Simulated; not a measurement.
NbSiPt:
```
NbSiPt
1.0
    6.46535     0.00000     0.00000
    0.00000     3.81809     0.00000
    0.00000     0.00000     7.38353
Nb Pt Si
4 4 4
Direct
  0.02675   0.25000   0.16375
  0.47325   0.75000   0.66375
  0.52675   0.25000   0.33625
  0.97325   0.75000   0.83625
  0.15146   0.25000   0.56553
  0.34854   0.75000   0.06553
  0.65146   0.25000   0.93447
  0.84854   0.75000   0.43447
  0.77011   0.25000   0.62639
  0.72989   0.75000   0.12639
  0.27011   0.25000   0.87361
  0.22989   0.75000   0.37361
```

Relaxed with r²SCAN. Special points in fractions of this cell's reciprocal vectors: Γ (0.000, 0.000, 0.000); X (0.500, 0.000, 0.000); S (0.500, 0.500, 0.000); Y (0.000, 0.500, 0.000); Z (0.000, 0.000, 0.500); U (0.500, 0.000, 0.500); R (0.500, 0.500, 0.500); T (0.000, 0.500, 0.500).

Question: List the band energies nearest the Fermi level at these points for the unnamed program at the r²SCAN with spin–orbit coupling level (PAW).

Answer: In eV from the Fermi level; about four levels below and three above (degenerate sets whole), none deeper than 8.9 eV; points with the same levels are listed once.

```
k                    below                above
-  -----------------------  -------------------
Γ  -0.35 -0.35 -0.19 -0.19  0.44 0.44 0.52 0.52
X  -0.52 -0.52 -0.52 -0.52  0.26 0.26 0.26 0.26
S  -1.78 -1.78 -1.78 -1.78  0.18 0.18 0.18 0.18
Y  -1.28 -1.28 -1.28 -1.28  0.28 0.28 0.28 0.28
Z  -0.03 -0.03 -0.03 -0.03  0.99 0.99 0.99 0.99
U  -0.87 -0.87 -0.87 -0.87  0.53 0.53 0.53 0.53
R  -0.16 -0.16 -0.16 -0.16  1.30 1.30 1.30 1.30
T  -0.03 -0.03 -0.03 -0.03  1.30 1.30 1.30 1.30
```

Space group Pnma. The workflow started from an entry of the Crystallography Open Database (COD). Its standing as an ambient phase is unchecked. Symmetry was held in the r²SCAN relaxation; its stability against distortions is not shown here. The run is not spin-polarised.

Potentials: the later of the program's two PAW sets.
